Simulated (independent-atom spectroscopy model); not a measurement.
# Angle-resolved photoemission from 1.1 nm C on Si

Model calculation of the angle-resolved photoelectron peak ratio of a uniform film on a substrate, with effective attenuation lengths from TPP-2M inelastic mean free paths (nominal band gaps) corrected for elastic scattering by the single-scattering albedo, Dirac-Hartree-Slater cross sections, magic-angle geometry in the dipole approximation. Angles are from the surface normal. Film C (1.96 g/cm³) on Si (2.33 g/cm³), photon energy 1486.7 eV, peaks C 1s (film) and Si 2s (substrate).

Attenuation lengths: 2.90 nm for the film peak in the film, 3.17 nm for the substrate peak in the film and 2.75 nm in the substrate.

The ratio is R = R∞·[1 − exp(−d/(L_f cos θ))]/exp(−d/(L_s cos θ)), with L_f and L_s the first two lengths and R∞ = 2.150 the ratio of the bulk signals, which holds the third.

| emission angle (°) | film/substrate ratio |
| --- | --- |
| 0 | 0.961 |
| 10 | 0.979 |
| 20 | 1.03 |
| 30 | 1.14 |
| 40 | 1.32 |
| 45 | 1.46 |
| 50 | 1.65 |
| 55 | 1.91 |
